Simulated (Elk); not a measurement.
# FeI₂: levels along high-symmetry lines

```yaml
crystal:
  lattice:
    - [4.03757, 0.00000, 0.00000]
    - [-2.01878, 3.49663, 0.00000]
    - [0.00000, 0.00000, 7.04060]
  atoms:
    - { symbol: Fe, position: [0.00000, 0.00000, 0.00000] }
    - { symbol: I, position: [0.33333, 0.66667, 0.22716] }
    - { symbol: I, position: [0.66667, 0.33333, 0.77284] }
```

Atom numbers follow the list: Fe1, I2, I3.

The cell is the one relaxed in the Materials Project (mp-571122), not relaxed further here; entries there can be hypothetical.

Runs of this kind can end on a higher state of the open shell or of the magnetic order, so this needn't be the ground state of the method.

Spin–orbit coupling is left out, though it moves levels of the heavy atoms by tenths of an eV or more.

These are results of Elk 11.2.3 with local patches, DFT, PBE, all-electron APW+lo, Dirac cores, scalar-relativistic bands, not measurements.

Numerical set-up: a Γ-centred 8×8×4 k mesh, Fermi–Dirac smearing of 0.0816 eV, R·Kmax = 8 on the mean sphere radius, lmax = 10, spin-polarised from start moments Fe1 up, ending with a cell moment of 4.00 μB; no run of a second program bears this one out, and levels, gaps and moments can depend on Elk's basis and start.

Points in fractions of the reciprocal vectors of this cell: Γ (0, 0, 0), M (0.5, 0, 0), K (0.333, 0.333, 0), A (0, 0, 0.5), L (0.5, 0, 0.5), H (0.333, 0.333, 0.5). The path joins them by straight lines in the order Γ–M–K–Γ–A–L–H–A–L; legs that retrace an earlier one aren't tabulated. Energies are in eV from the Fermi level.

Problem. Is there a gap?

Solution. None at this level of theory (metallic, semimetallic, or a small gap that the functional closes).

Problem. List the levels between -20 and 10 eV at the symmetry points.

Solution. 
Γ spin-up: -13.60, -12.80, -5.18, -4.02 (×2), -3.00, -2.92 (×2), -1.37, -1.20 (×2), -0.39 (×2), 2.85, 3.90, 5.88 (×2), 7.02, 8.52 (×2), 9.01, 9.91, 9.98 (×2)
Γ spin-down: -13.42, -12.63, -4.75, -2.32 (×2), -1.20, -1.01 (×2), -0.28 (×2), 0.27, 1.49 (×2), 3.34, 4.15, 6.35 (×2), 7.53, 8.91 (×2), 9.52
M spin-up: -12.72, -12.58, -5.37, -4.31, -3.91, -3.88, -3.19, -3.05, -2.81, -2.68, -2.61, -0.94, -0.49, 2.64, 4.41, 5.26, 6.31, 7.04, 8.31, 8.45
M spin-down: -12.56, -12.39, -4.99, -4.12, -2.86, -2.50, -2.40, -2.35, -0.31, 0.17, 0.42, 1.33, 1.37, 3.44, 4.67, 5.66, 6.72, 7.37, 8.45, 8.75
K spin-up: -12.57 (×2), -4.94, -4.34 (×2), -3.69 (×2), -3.29, -3.18, -2.39 (×2), -1.31 (×2), 2.95, 6.67 (×2), 6.95, 7.56 (×2), 7.85, 9.89 (×2)
K spin-down: -12.40 (×2), -4.57, -3.84 (×2), -3.08, -2.57 (×2), 0.18 (×2), 0.30, 1.02 (×2), 3.62, 7.02 (×2), 7.28, 7.81 (×2), 8.34
A spin-up: -13.51, -12.92, -4.68, -4.01 (×2), -2.91 (×2), -2.82, -2.57, -1.26 (×2), -0.32 (×2), 3.96, 3.99, 5.76 (×2), 6.82, 7.87, 8.11 (×2)
A spin-down: -13.33, -12.76, -4.11, -2.40, -2.29 (×2), -1.07 (×2), -0.28 (×2), 0.33, 1.56 (×2), 4.25, 4.63, 6.22 (×2), 6.91, 8.31, 8.47 (×2)
L spin-up: -12.69, -12.61, -5.42, -4.56, -3.93, -3.88, -3.20, -2.82, -2.71, -2.51 (×2), -0.81, -0.65, 2.43, 4.28, 5.05, 5.61, 6.99, 8.94, 9.19
L spin-down: -12.53, -12.43, -5.05, -4.37, -2.48, -2.43, -2.31 (×2), -0.34, 0.16, 0.42, 1.26, 1.48, 3.13, 4.45, 5.37, 6.13, 7.47, 9.29, 9.41
H spin-up: -12.57 (×2), -4.84, -4.44 (×2), -3.67 (×2), -3.49, -3.17, -2.49 (×2), -0.86 (×2), 3.76, 4.99 (×2), 6.33, 7.74, 8.24, 8.50 (×2)
H spin-down: -12.40 (×2), -4.46, -4.04 (×2), -3.29, -2.26 (×2), 0.14 (×2), 0.31, 1.25 (×2), 4.54, 5.29 (×2), 6.52, 8.14, 8.58, 8.72 (×2)

Timing: the Elk run behind this (3 atoms in its input) needed 6.6 min on one thread (processor not recorded).
